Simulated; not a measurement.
**Property card for VH₂**

VH₂:
```xyz
3
Lattice="0.0000 2.0937 2.0937 2.0937 0.0000 2.0937 2.0937 2.0937 0.0000" Properties=species:S:1:pos:R:3 pbc="T T T"
V      0.0000     0.0000     0.0000
H      1.0468     1.0468     1.0468
H      3.1405     3.1405     3.1405
```

Space group Fm-3m (No. 225), fluorite; conventional cell a = 4.1874 Å, b = 4.1874 Å, c = 4.1874 Å, α = 90.00°, β = 90.00°, γ = 90.00°.

Method: DFT-r²SCAN with PAW potentials. Structure relaxed to zero pressure with the same functional. Other levels are named where they apply.

### Cell and energy

```
Quantity                                                       Value
-----------------------------------------------------  -------------
Volume per atom                                              6.12 Å³
Density                                                   4.79 g/cm³
Formation energy from the elements (no fitted shifts)  -0.24 eV/atom
```

### Electronic structure

```
Item                                                                        Result
------------------------------------  --------------------------------------------
Electronic character                                             metallic (no gap)
Density of states at the Fermi level  0.45 states/eV per atom (mean over ±0.08 eV)
```

### Magnetism

```
Item                                              Result
--------------  ----------------------------------------
Magnetic order  non-magnetic (starting moments vanished)
```

### Mechanics

```
Item                                  Value
----------------------------------  -------
Bulk modulus (Birch–Murnaghan fit)  185 GPa
Pressure derivative B′                  4.0
```

### Charges

```
Property                   Result
-------------  ------------------
Bader charges  V +1.28, H -0.64 e
```

The workflow started from an entry of the Crystallography Open Database (COD). Its standing as an ambient phase is unchecked. The r²SCAN relaxation kept the symmetry of its start; whether a distortion lowers the energy is not shown. The workflow began spin-polarised and lost its moments. The cell computed holds one magnetic atom, so no antiferromagnetic order was within reach. The references are the lowest solids computed at this level, not always the standard phases (solids in place of the gases).

Potentials: the later of the program's two PAW sets.
